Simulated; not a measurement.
**Question.** Formation energy from PBE minus that from PBEsol (eV/atom), each on its own relaxed cell (plane waves, PAW; no spin–orbit coupling, no Hubbard U), over 59 phases of the class «carbides, borides and silicides»: what sign and size do you expect?

**Answer.** Positive and small: median 0.05 eV/atom; eight in ten lie between 0.00 and 0.09 eV/atom, and 92 % are above zero.

Some cases that may be named, with their rank among the 59 from the lowest: CaB6, Pm-3m (Ca on 1a, B on 6f) -0.02 eV/atom (rank 3); ScC, rock salt 0.05 eV/atom (rank 29); RuC, R-3m (Ru on 6c, C on 6c) 0.05 eV/atom (rank 30); HfSi2, Cmcm (Si on 4c, Hf on 4c, Si on 4c) 0.10 eV/atom (rank 57); Si2W, MoSi2 or CaC2 type 0.11 eV/atom (rank 58). Rank 1, SiGe at -0.40 eV/atom, is no effect of the functional: its PBE run has Si and Ge on 6c sites, its PBEsol run is another, much denser R-3m structure with Ge on 3a and Si on 3b.

The phases are those computed here (of each formula those with measured values and the lowest at some level), not a balanced benchmark, and neither functional is the truth. Apart from SiGe, which is still counted among the 59, pairs that end in unlike spin orders or unlike minima (c/a over 6 % apart, 30 % for weakly bound crystals), magnets with 4f shells, solids of gases and phases set aside for tests are left out.

5 of the phases carry moments, in the orders computed and without U.

Typed or built starts, not in the databases checked: SiGe, R-3m (Si on 6c, Ge on 6c); SiGe, R-3m (Ge on 3a, Si on 3b). Standing as an ambient phase not checked: RuC, R-3m (Ru on 6c, C on 6c); ScC, rock salt. All cells were relaxed under the symmetry of their starts (and spin orders); stability against distortions was not tested throughout. Named crystals with no word on spin ran without spin polarisation. Scalar-relativistic: spin–orbit coupling is off unless named, which matters more the heavier the elements.

Potentials: the later of the program's two PAW sets.

The program is a plane-wave DFT code.

Formation energies count from the lowest solids of the elements computed at the same level, not from gases.
